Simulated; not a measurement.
# Li3Al: what symmetry allows forces and stress to be

```yaml
crystal:
  lattice:
    - [-2.04120, 2.04120, 4.30633]
    - [2.04120, -2.04120, 4.30633]
    - [2.04120, 2.04120, -4.30633]
  atoms:
    - { symbol: Li, position: [0.75332, 0.25332, 0.50000] }
    - { symbol: Li, position: [0.25332, 0.75332, 0.50000] }
    - { symbol: Li, position: [0.49793, 0.49793, 0.00000] }
    - { symbol: Al, position: [0.99543, 0.99543, 0.00000] }
```

These are results of an electronic-structure code, DFT PBEsol, scalar-relativistic, plane waves, PAW, not measurements.

Settings: cutoff 420 eV, Γ-centred mesh 16×16×16 on the computed 4-atom cell, Gaussian smearing of 0.10 eV; no spin polarisation.

This distorted cell has space group I4mm, with 8 operations.

Problem. Without a calculation: in which directions can each atom feel a force?

Solution. A force must be left unchanged by every operation that keeps its atom in place, so it lies in the space that those operations leave fixed. Atoms that the group maps onto each other feel forces of one size.
```
atom site symmetry operations at the site equivalent to atom allowed force (Cartesian)
 Li1           2mm.                       4                   1   along (0.00, 0.00, 1.00)
 Li2           2mm.                       4                   1   along (0.00, 0.00, 1.00)
 Li3            4mm                       8                   3   along (0.00, 0.00, 1.00)
 Al4            4mm                       8                   4   along (0.00, 0.00, 1.00)
```

That leaves 3 independent force components of 12, tied by 1 condition that the forces sum to zero, so 2 remain. A relaxation in this cell that keeps the symmetry moves the atoms in these directions alone.

Problem. And the stress tensor?

Solution. It must be invariant under the point group, which leaves 2 independent components: yz, xz, xy vanish; xx = yy.

Problem. Do the computed values obey this?

Solution. Yes. Forces (eV/Å):
```
Li1  0.000  0.000 -0.122
Li2  0.000  0.000 -0.122
Li3  0.000  0.000  0.090
Al4  0.000  0.000  0.155
```

Stress (GPa, compression positive, xx yy zz yz xz xy): -1.72 -1.72 -1.83 0.00 0.00 0.00. The program imposes the same operations on density, forces and stress, so this confirms the analysis and is no independent test of the calculation.

Cost: the PBEsol single point behind this (4 atoms in its input) took 22 s on one thread (processor not recorded). The program was a development build.
